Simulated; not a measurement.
ZnO with Sn replacing Zn: do the settings matter for the field gradients?

Cell: a supercell of ZnO (wurtzite type, P6_3mc) built from an entry of the Crystallography Open Database (COD), with all atoms left at the host's positions.

```xyz
48
Lattice="6.4986 0.0000 0.0000 -4.8740 8.4419 0.0000 0.0000 0.0000 10.4114" Properties=species:S:1:pos:R:3 pbc="T T T"
Sn    0.0000    1.8760    2.6029
Zn    0.0000    1.8760    7.8086
Zn   -1.6247    4.6900    2.6029
Zn   -1.6247    4.6900    7.8086
Zn   -3.2493    7.5040    2.6029
Zn   -3.2493    7.5040    7.8086
Zn    3.2493    1.8760    2.6029
Zn    3.2493    1.8760    7.8086
Zn    1.6247    4.6900    2.6029
Zn    1.6247    4.6900    7.8086
Zn    0.0000    7.5040    2.6029
Zn    0.0000    7.5040    7.8086
Zn    1.6247    0.9380    0.0000
Zn    1.6247    0.9380    5.2057
Zn    0.0000    3.7520    0.0000
Zn    0.0000    3.7520    5.2057
Zn   -1.6247    6.5660    0.0000
Zn   -1.6247    6.5660    5.2057
Zn    4.8740    0.9380    0.0000
Zn    4.8740    0.9380    5.2057
Zn    3.2493    3.7520    0.0000
Zn    3.2493    3.7520    5.2057
Zn    1.6247    6.5660    0.0000
Zn    1.6247    6.5660    5.2057
O     1.6247    0.9380    1.9730
O     1.6247    0.9380    7.1787
O     0.0000    3.7520    1.9730
O     0.0000    3.7520    7.1787
O    -1.6247    6.5660    1.9730
O    -1.6247    6.5660    7.1787
O     4.8740    0.9380    1.9730
O     4.8740    0.9380    7.1787
O     3.2493    3.7520    1.9730
O     3.2493    3.7520    7.1787
O     1.6247    6.5660    1.9730
O     1.6247    6.5660    7.1787
O     0.0000    1.8760    4.5759
O     0.0000    1.8760    9.7816
O    -1.6247    4.6900    4.5759
O    -1.6247    4.6900    9.7816
O    -3.2493    7.5040    4.5759
O    -3.2493    7.5040    9.7816
O     3.2493    1.8760    4.5759
O     3.2493    1.8760    9.7816
O     1.6247    4.6900    4.5759
O     1.6247    4.6900    9.7816
O     0.0000    7.5040    4.5759
O     0.0000    7.5040    9.7816
```

Sites (sets of like atoms) are named by element and the number of their first atom in this list.

Reference run. All values are calculated (DFT, PBE, plane waves and PAW, scalar-relativistic, 420 eV cutoff, Γ-centred 3×2×2 k-points, Fermi–Dirac smearing 0.01 eV), not measured.

(1) The input is changed as follows: `scf.initial_density.chi_scale`: not typed → 0.0. What happens to V_zz (10²¹ V/m²) and η?

## Answers

(1) 

```tsv
site	atom	V_zz reference	η reference	V_zz changed	η changed
Sn	1	0.33	0.32	0.33	0.32
O25	25	2.15	0.27	2.15	0.27
O26	26	0.13	0.40	0.13	0.40
O27	27	2.17	0.18	2.17	0.18
O28	28	0.17	0.45	0.17	0.45
O30	30	-0.047	0.87	-0.047	0.87
O32	32	0.13	0.38	0.13	0.38
O34	34	0.14	0.87	0.14	0.87
O36	36	-0.089	0.22	-0.089	0.22
O37	37	1.86	0.07	1.86	0.07
O41	41	0.24	0.55	0.24	0.55
O43	43	-0.16	0.59	-0.16	0.59
```

No V_zz moves by more than 0.01. The table leaves out 33 of the 45 sites, with |V_zz| up to 2.13; their tensors move by 0.01 at most along any direction. The statements above cover all sites. Mixing, solver and start steer the path to self-consistency, not the state that is reached here. SCF iterations: 14 and 11.

On the reference run: The run isn't spin-polarised, and a state with spin may lie lower. The defect repeats with the cell of 48 atoms, so it feels its images: sites between two images don't show the values beside a lone defect, and zeros or small values of η there can come from the images' arrangement. O and Zn carry a gradient in the pure host already, so the values there aren't the defect's effect alone. The defect cell has no gap above 0.1 eV on its mesh, so the values can hang on the smearing and the k-mesh. Without spin–orbit coupling (the program notes it for Sn) the gradients can shift by some per cent, and by up to a factor of two, as the program warns. The cell keeps the host's lattice, where the PBE pressure is 9 GPa. The neighbours have not yet relaxed around the defect (largest force 1.4 eV/Å), so a real crystal will differ.

Run times: of two timed runs behind this (inputs of 48 atoms), the shorter needed 31 s of wall time and the longer 34 s, on 4 threads of Intel Xeon 6975P-C (Granite Rapids). Launch command: `dft run input.yaml --threads 4 --pin off --max-ram 8192MiB --backend cpu --events-out ev --progress --plain --runs-dir out`. The machines were shared with other jobs. The program was a development build.
